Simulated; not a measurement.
A starting guess for AlAg:

```
CELL_PARAMETERS angstrom
      1.58337    -4.81454     0.00000
      1.58337     4.81454     0.00000
      0.00000     0.00000     3.97392
ATOMIC_POSITIONS crystal
  Ag 0.63900 0.36100 0.25000
  Al 0.91800 0.08200 0.25000
  Ag 0.36100 0.63900 0.75000
  Al 0.08200 0.91800 0.75000
```

Problem. What pressure and largest force component does DFT-r²SCAN with PAW potentials find here?

Solution. 19.9 GPa and 1.05 eV/Å.

Problem. Cell and atoms are relaxed under the start's symmetry. What changes?

Solution. The volume grows by 10.9 % and the energy changes by -240 meV/atom; space group Cmcm. Structure at the end of this first relaxation, on an 11×11×8 k-mesh:
```
CELL_PARAMETERS angstrom
      1.41890    -5.26636     0.00000
      1.41890     5.26636     0.00000
      0.00000     0.00000     4.49605
ATOMIC_POSITIONS crystal
  Ag 0.66467 0.33533 0.25000
  Al 0.92543 0.07457 0.25000
  Ag 0.33533 0.66467 0.75000
  Al 0.07457 0.92543 0.75000
```

The start of the workflow was typed in or built on a structure type; neither database checked (COD, Materials Project) lists it. Its standing as an ambient phase is unchecked. Symmetry was held in the r²SCAN relaxation; its stability against distortions is not shown here. No spin polarisation was allowed.

Potentials: the earlier of the program's two PAW sets. The files were generated under PBE; for other functionals the program regenerates the frozen cores, and for LDA and PBEsol the local potential too.
